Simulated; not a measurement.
Input file of a DFT run on Cs2CmCl6 with the program:

```yaml
crystal:
  lattice:
    - [0.0, 5.4250981246, 5.4250981246]
    - [5.4250981246, 0.0, 5.4250981246]
    - [5.4250981246, 5.4250981246, 0.0]
  atoms:
    - { symbol: Cs, position: [0.25, 0.25, 0.25] }
    - { symbol: Cs, position: [0.75, 0.75, 0.75] }
    - { symbol: Cm, position: [0.0, 0.0, 0.0], spin: 6.74 }
    - { symbol: Cl, position: [0.7594187981, 0.2405812019, 0.2405812019] }
    - { symbol: Cl, position: [0.2405812019, 0.7594187981, 0.7594187981] }
    - { symbol: Cl, position: [0.2405812019, 0.7594187981, 0.2405812019] }
    - { symbol: Cl, position: [0.7594187981, 0.2405812019, 0.7594187981] }
    - { symbol: Cl, position: [0.2405812019, 0.2405812019, 0.7594187981] }
    - { symbol: Cl, position: [0.7594187981, 0.7594187981, 0.2405812019] }
basis:
  ecutwfc: 420
  ecutrho_ratio: 4
kpoints:
  mp_grid: { grid: [4, 4, 4] }
hamiltonian:
  xc: pbe
scf:
  occupations: { method: gaussian, width: 0.05 }
output:
  forces: true
  stress: true
  eigenvalues: true
  populations: true
magnetization:
  spin_polarized: true
relax:
  f_tol: 0.01
  max_steps: 40
```

The cell came from substitution into a structure type; whether the compound takes it is for experiment to say.

**Question.** Predict the main results.

**Answer.** Energy lowered by 0.7 meV/atom, pressure 0.0 GPa, gap on the mesh zero (metallic), site spin moments Cm 6.12; Cl -0.07 μB (PBE, scalar-relativistic).

The output:

```
Pseudopotentials: kind: paw
Pseudopotential: Cs, paw, valence charge 9, recommended cutoff 420 eV (normal), Cs.paw
Pseudopotential: Cm, paw, valence charge 18, recommended cutoff 420 eV (normal), Cm.paw
Pseudopotential: Cl, paw, valence charge 7, recommended cutoff 420 eV (normal), Cl.paw
Crystal: 9 atoms, lattice volume = 319.340 Å³
Basis set: ecut = 420 eV, 6231 PW (Γ), exchange–correlation on 108×108×108 points (8 copies of the dense FFT grid, shifted against one another)
Bands: 52, of which v1, the nominal top of the filled ones, is band 39 counted from 1 (38 counted from 0)
Symmetry: 48 space group operations
Space group: Fm-3m (ITA 225), of the structure as read, at distance tolerance 6.8e-5 Å
Magnetic group: BNS 225.116 (UNI 1618), of the structure as read, at distance tolerance 6.8e-5 Å
k-points: 8 of 64
Initial density: superposition of atomic densities (chi_scale 0.1, normalization cell, long waves kept (reshape's long-wave potential 0.01 eV rms))
Starting moments: Σ|m| = 6.74 μB on 1 of 9 sites
Initial wavefunctions: pseudopotential atomic-orbital guess
Functional: x = pbe(κ = 0.804, μ = 0.21951), c = pbe(β = 0.06672)
```

SCF trace (energy estimate counted from the last row; the run made several SCF loops, for ionic steps, more bands or searches for a lower state, numbered loop.iteration):
```
iteration   ΔE (eV)  density residual (eV)  M (μB)
      1.1    -6.904                 3.63e1   6.000
      1.2    -1.787                 7.17e0   6.000
      1.3    -0.031                6.93e-1   6.000
      1.4     0.098                2.65e-1   6.000
      1.5     0.011                3.75e-2   6.000
      1.6     0.006                1.01e-3   6.000
      1.7     0.006                1.34e-4   6.000
      1.8     0.006                4.08e-5   6.000
      1.9     0.006                5.30e-6   6.000
     1.10     0.006                1.43e-7   6.000
     1.11     0.006                3.70e-7   6.000
      2.1  -4.6e-04                1.49e-3   6.000
      2.2   6.3e-05                3.93e-4   6.000
        …         …                      …       …
      3.4  -1.0e-06                1.01e-6   6.000
      3.5     0.000                2.22e-7   6.000
      3.6     0.000                2.73e-8   6.000
      3.7     0.000                4.73e-8   6.000
```

```
SCF converged after 7 iterations
Magnetization: 6.0000 μB (42.0000 up, 36.0000 down)
Absolute magnetization: 6.8753 μB (∫|ρ↑−ρ↓|, with the PAW one-centre terms)
Per-site moments (μB) at R_I (Å): [(0.00041, 1.58280), (0.00041, 1.58280), (6.12173, 1.08326), (-0.06550, 1.08326), (-0.06550, 1.08326), (-0.06550, 1.08326), (-0.06550, 1.08326), (-0.06550, 1.08326), (-0.06550, 1.08326)]
Free energy (F): -34029.621630 eV
E sigma→0 (E₀):  -34029.616197 eV
Entropy (-TS):   -0.010867 eV (-1.207 meV/atom)
Fermi energy:    2.123210 eV
--- Forces (eV/Å), atoms counted from 1 ---
  atom   1  Cs     0.00000000     0.00000000     0.00000000
  atom   2  Cs     0.00000000     0.00000000     0.00000000
  atom   3  Cm     0.00000000     0.00000000     0.00000000
  atom   4  Cl    -0.00070863     0.00000000     0.00000000
  atom   5  Cl     0.00070863     0.00000000     0.00000000
  atom   6  Cl     0.00000000    -0.00070863     0.00000000
  atom   7  Cl     0.00000000     0.00070863     0.00000000
  atom   8  Cl     0.00000000     0.00000000    -0.00070863
  atom   9  Cl     0.00000000     0.00000000     0.00070863
--- Stress (GPa, compression-positive) ---
        0.024462       0.000000       0.000000
        0.000000       0.024462       0.000000
        0.000000       0.000000       0.024462
  P = ⅓ Tr σ = 0.0245 GPa (0.245 kbar)
--- Band table (eV; the first three rows and the last of 16) ---
  k-point 0 ↑: bands = ["-48.0453", "-18.0570", "-18.0570", "-18.0570", "-17.2803", "-17.2704", "-11.2304", "-10.9139", "-10.9139", "-10.6863", "-10.6863", "-10.6863", "-4.2044", "-4.2044", "-4.2044", "-4.1065", "-4.1065", "-4.1065", "-0.8163", "0.1515", "0.1515", "0.1515", "0.2092", "0.2092", "0.2092", "0.2123", "0.2123", "0.3730", "0.3730", "0.3730", "0.6019", "0.6019", "0.6019", "0.7872", "1.4926", "1.4926", "1.4926", "1.6188", "1.6188", "1.6188", "2.2163", "2.2163", "2.2163", "7.0316", "7.0316", "7.0316", "7.2418", "8.2024", "8.2024", "8.8766", "8.8766", "8.8766"]
  k-point 1 ↑: bands = ["-48.0453", "-18.0575", "-18.0570", "-18.0570", "-17.2782", "-17.2715", "-11.2033", "-10.9330", "-10.9330", "-10.7272", "-10.6669", "-10.6669", "-4.1784", "-4.1784", "-4.1452", "-4.1088", "-4.1088", "-4.0786", "-0.6884", "0.0331", "0.0626", "0.0626", "0.1833", "0.1833", "0.1957", "0.2472", "0.2472", "0.3557", "0.3557", "0.3899", "0.4782", "0.7445", "0.7445", "0.7879", "1.3997", "1.3997", "1.4687", "1.5259", "1.5259", "1.6169", "1.9685", "2.2015", "2.2015", "7.1345", "7.1615", "7.1615", "7.7667", "8.5740", "8.5740", "9.0236", "9.1966", "9.1966"]
  k-point 2 ↑: bands = ["-48.0453", "-18.0580", "-18.0570", "-18.0570", "-17.2749", "-17.2740", "-11.1708", "-10.9497", "-10.9497", "-10.7734", "-10.6499", "-10.6499", "-4.1355", "-4.1355", "-4.1278", "-4.1278", "-4.0694", "-4.0644", "-0.5336", "-0.0628", "-0.0097", "-0.0097", "0.1462", "0.1771", "0.1771", "0.3070", "0.3070", "0.3105", "0.3105", "0.3551", "0.4076", "0.7882", "0.8620", "0.8620", "1.3502", "1.3502", "1.3848", "1.3848", "1.4436", "1.6155", "1.7266", "2.1893", "2.1893", "7.2309", "7.2752", "7.2752", "8.6165", "8.7772", "9.2915", "9.2915", "9.4326", "9.4326"]
  k-point 7 ↓: bands = ["-44.5313", "-17.2750", "-17.2750", "-15.7159", "-15.7154", "-15.7154", "-11.2124", "-11.0671", "-11.0060", "-10.6271", "-10.6271", "-10.6222", "-4.1121", "-4.1086", "-4.1086", "-4.1041", "-4.0702", "-4.0646", "-0.3690", "-0.2286", "0.0953", "0.1003", "0.1003", "0.4269", "0.6738", "0.6738", "0.7567", "0.8028", "0.8028", "0.9406", "1.0335", "1.0335", "1.0430", "1.1209", "1.4069", "1.4069", "4.4593", "4.5668", "4.5716", "4.5716", "4.6741", "4.6741", "4.6961", "8.1029", "8.1029", "8.3595", "9.3338", "9.3338", "9.4320", "9.4767", "9.6309", "9.6309"]
--- Relaxed structure (3 steps of the walk, 3 accepted, 0 SCFs on fresh bases) ---
  F+E_penalty+E_count = -34029.62163036 eV   max|allowed force component| = 7.086e-4 eV/Å
  atoms:
    - { symbol: Cs, position: [0.25, 0.25, 0.25] }
    - { symbol: Cs, position: [0.75000, 0.75000, 0.75000] }
    - { symbol: Cm, position: [0.00000, 0.00000, 0.00000] }
    - { symbol: Cl, position: [0.75797, 0.24203, 0.24203] }
    - { symbol: Cl, position: [0.24203, 0.75797, 0.75797] }
    - { symbol: Cl, position: [0.24203, 0.75797, 0.24203] }
    - { symbol: Cl, position: [0.75797, 0.24203, 0.75797] }
    - { symbol: Cl, position: [0.24203, 0.24203, 0.75797] }
    - { symbol: Cl, position: [0.75797, 0.75797, 0.24203] }
--- Löwdin populations: 9 sites ---
  site symbol       q [e]    m [muB]
     0     Cs      8.1914     0.0001
     1     Cs      8.1914     0.0001
     2     Cm     17.5199     6.4418
     3     Cl      7.3145    -0.0766
     4     Cl      7.3145    -0.0766
     5     Cl      7.3145    -0.0766
     6     Cl      7.3145    -0.0766
     7     Cl      7.3145    -0.0766
     8     Cl      7.3145    -0.0766
```

Absolute energies hang on the potentials; compare differences alone.

Semilocal functionals without a Hubbard U often give a metal, as here, for f-electron compounds that are insulators. Spin–orbit coupling, which matters for such heavy elements, is left out. Site moments are of spin, integrated over atomic spheres. No antiparallel order was tried.

The state of the open shells isn't shown to be the lowest.

Cost: of two timed runs behind this (inputs of 9 atoms), the shorter took 50 s of wall time and the longer 67 s, on 4 threads (processor not recorded). For example: PBE relaxation, 50 s. The program was a development build.
